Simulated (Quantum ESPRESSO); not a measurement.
Sr2ZrO4, space group I4/mmm (No. 139):

```
Sr2ZrO4
1.0
   -2.08758     2.08758     6.42317
    2.08758    -2.08758     6.42317
    2.08758     2.08758    -6.42317
Sr Zr O
2 1 4
Direct
  0.35254   0.35254   0.00000
  0.64746   0.64746   0.00000
  0.00000   0.00000   0.00000
  0.16607   0.16607   0.00000
  0.83393   0.83393   0.00000
  0.50000   0.00000   0.50000
  0.00000   0.50000   0.50000
```
Geometry: a computed entry of the Materials Project; it was not checked against measured cells. It is Sr2ZrO4 in I4/mmm; whether this form has been observed was not checked. Stability against distortions was not tested. Forces on the atoms reach 0.24 eV/Å at this level. The run has no spin polarisation.

```json
[
 {"site": "Sr", "Wyckoff letter": "e", "site symmetry": "4mm"},
 {"site": "Zr", "Wyckoff letter": "a", "site symmetry": "4/mmm"},
 {"site": "O1", "Wyckoff letter": "e", "site symmetry": "4mm"},
 {"site": "O2", "Wyckoff letter": "c", "site symmetry": "mmm"}
]
```

Cores are frozen. Against all-electron runs on small test molecules, this scheme's |Vzz| missed by −2 to +6 % on O. Sr, Zr had no test against all-electron runs.

Where does symmetry force the field gradient to vanish or to be axial, and what does PBE PAW (JTH datasets; density from pw.x of a modified build of Quantum ESPRESSO, gradients reconstructed from it by a script) give?


```
site                                by symmetry  Vzz (a.u.)   η_Q
----  -----------------------------------------  ----------  ----
Sr    axial, η = 0 (an axis of order 3 or more)      -0.745  0.00
Zr    axial, η = 0 (an axis of order 3 or more)       0.074  0.00
O1    axial, η = 0 (an axis of order 3 or more)      -0.312  0.00
O2                                    η is free      -0.196  0.70
```
